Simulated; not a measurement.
Si$_{2}$N$_{2}$O:
Space group Cmc2₁ (No. 36); a = 8.9629 Å, b = 5.5481 Å, c = 4.8964 Å, α = β = γ = 90.00°

| atom | site | symmetry | x | y | z |
|---|---|---|---|---|---|
| Si | 8b | 1 | 0.1770 | 0.1504 | 0.2291 |
| N | 8b | 1 | 0.2807 | 0.3764 | 0.3848 |
| O | 4a | m.. | 0.0000 | 0.2100 | 0.2794 |
(The calculation used a cell of 10 atoms; values per cell refer to that cell.)

Relaxed with PBE.

Q: Which orbitals make up the states near the band edges in plane-wave PAW PBE?

A: Top 1 eV of the valence band: N 2p 79 %, O 2p 14 %. Bottom 1 eV of the conduction band: Si 3p 29 %, Si 3s 26 %, N 2s 22 %, outside the projected shells 15 %. Projections are on Löwdin-orthogonalised atomic valence shells; empty p or d shells of many metals are not among them.

Q: Tabulate the density of states.

A: States/eV per cell of 10 atoms, in 0.25 eV bins, energy from the valence-band maximum.

| E (eV) | total | N 2p | Si 3p | O 2p |
|---|---|---|---|---|
| -7.85 | 1.58 | 0.58 | 0.19 | 0.39 |
| -7.60 | 1.61 | 0.73 | 0.21 | 0.26 |
| -7.35 | 2.04 | 0.90 | 0.28 | 0.36 |
| -7.10 | 2.82 | 1.15 | 0.43 | 0.64 |
| -6.85 | 1.74 | 0.80 | 0.25 | 0.31 |
| -6.60 | 2.52 | 1.22 | 0.54 | 0.41 |
| -6.35 | 3.56 | 1.72 | 0.86 | 0.64 |
| -6.10 | 3.64 | 1.72 | 0.90 | 0.75 |
| -5.85 | 3.44 | 1.60 | 0.80 | 0.77 |
| -5.60 | 3.76 | 1.84 | 0.85 | 0.77 |
| -5.35 | 4.52 | 2.28 | 1.01 | 0.89 |
| -5.10 | 3.17 | 1.60 | 0.71 | 0.65 |
| -4.85 | 4.77 | 2.47 | 1.03 | 0.98 |
| -4.60 | 5.63 | 2.92 | 1.18 | 1.22 |
| -4.35 | 4.48 | 2.49 | 0.88 | 0.85 |
| -4.10 | 4.50 | 2.48 | 0.86 | 0.95 |
| -3.85 | 4.25 | 2.41 | 0.74 | 0.89 |
| -3.60 | 4.06 | 2.24 | 0.63 | 1.00 |
| -3.35 | 3.73 | 1.73 | 0.47 | 1.33 |
| -3.10 | 6.57 | 2.45 | 0.61 | 3.13 |
| -2.85 | 7.69 | 2.89 | 0.60 | 3.82 |
| -2.60 | 2.48 | 1.10 | 0.16 | 1.09 |
| -2.35 | 7.75 | 2.49 | 0.21 | 4.75 |
| -2.10 | 7.07 | 2.80 | 0.17 | 3.86 |
| -1.85 | 5.75 | 3.33 | 0.29 | 1.90 |
| -1.60 | 2.55 | 1.76 | 0.19 | 0.48 |
| -1.35 | 3.48 | 2.59 | 0.21 | 0.51 |
| -1.10 | 4.38 | 3.51 | 0.22 | 0.46 |
| -0.85 | 4.35 | 3.36 | 0.16 | 0.65 |
| -0.60 | 6.12 | 4.84 | 0.19 | 0.87 |
| -0.35 | 4.34 | 3.51 | 0.10 | 0.59 |
| -0.10 | 1.47 | 1.17 | 0.03 | 0.23 |
| 0.15 | 0.00 | 0.00 | 0.00 | 0.00 |
| 0.40 | 0.00 | 0.00 | 0.00 | 0.00 |
| 0.65 | 0.00 | 0.00 | 0.00 | 0.00 |
| 0.90 | 0.00 | 0.00 | 0.00 | 0.00 |
| 1.15 | 0.00 | 0.00 | 0.00 | 0.00 |
| 1.40 | 0.00 | 0.00 | 0.00 | 0.00 |
| 1.65 | 0.00 | 0.00 | 0.00 | 0.00 |
| 1.90 | 0.00 | 0.00 | 0.00 | 0.00 |
| 2.15 | 0.00 | 0.00 | 0.00 | 0.00 |
| 2.40 | 0.00 | 0.00 | 0.00 | 0.00 |
| 2.65 | 0.00 | 0.00 | 0.00 | 0.00 |
| 2.90 | 0.00 | 0.00 | 0.00 | 0.00 |
| 3.15 | 0.00 | 0.00 | 0.00 | 0.00 |
| 3.40 | 0.00 | 0.00 | 0.00 | 0.00 |
| 3.65 | 0.00 | 0.00 | 0.00 | 0.00 |
| 3.90 | 0.00 | 0.00 | 0.00 | 0.00 |
| 4.15 | 0.00 | 0.00 | 0.00 | 0.00 |
| 4.40 | 0.00 | 0.00 | 0.00 | 0.00 |
| 4.65 | 0.00 | 0.00 | 0.00 | 0.00 |
| 4.90 | 0.01 | 0.00 | 0.00 | 0.00 |
| 5.15 | 0.12 | 0.00 | 0.01 | 0.00 |
| 5.40 | 0.22 | 0.01 | 0.03 | 0.00 |
| 5.65 | 0.47 | 0.01 | 0.12 | 0.01 |
| 5.90 | 2.06 | 0.06 | 0.81 | 0.03 |
| 6.15 | 4.81 | 0.18 | 2.10 | 0.11 |
| 6.40 | 6.67 | 0.29 | 3.26 | 0.17 |
| 6.65 | 5.81 | 0.33 | 2.79 | 0.18 |
| 6.90 | 6.04 | 0.39 | 2.95 | 0.22 |
| 7.15 | 4.84 | 0.31 | 2.42 | 0.17 |
| 7.40 | 5.90 | 0.46 | 2.88 | 0.20 |
| 7.65 | 4.84 | 0.44 | 2.26 | 0.17 |
| 7.90 | 4.66 | 0.48 | 2.07 | 0.18 |
| 8.15 | 4.27 | 0.47 | 1.94 | 0.17 |
| 8.40 | 4.47 | 0.48 | 2.00 | 0.17 |
| 8.65 | 4.49 | 0.49 | 1.92 | 0.14 |
| 8.90 | 4.73 | 0.49 | 1.84 | 0.15 |
| 9.15 | 3.73 | 0.43 | 1.27 | 0.10 |
| 9.40 | 5.36 | 0.69 | 1.84 | 0.14 |
| 9.65 | 6.02 | 0.76 | 2.12 | 0.19 |

Space group Cmc2_1. The first step of the workflow began from a Materials Project structure, measured or hypothetical; the Crystallography Open Database files this formula in space group No. 36, but the cells were not matched. Whether it is the stable phase at ambient conditions was not checked. Symmetry was held in the PBE relaxation; its stability against distortions is not shown here.

Potentials: the earlier of the program's two PAW sets.
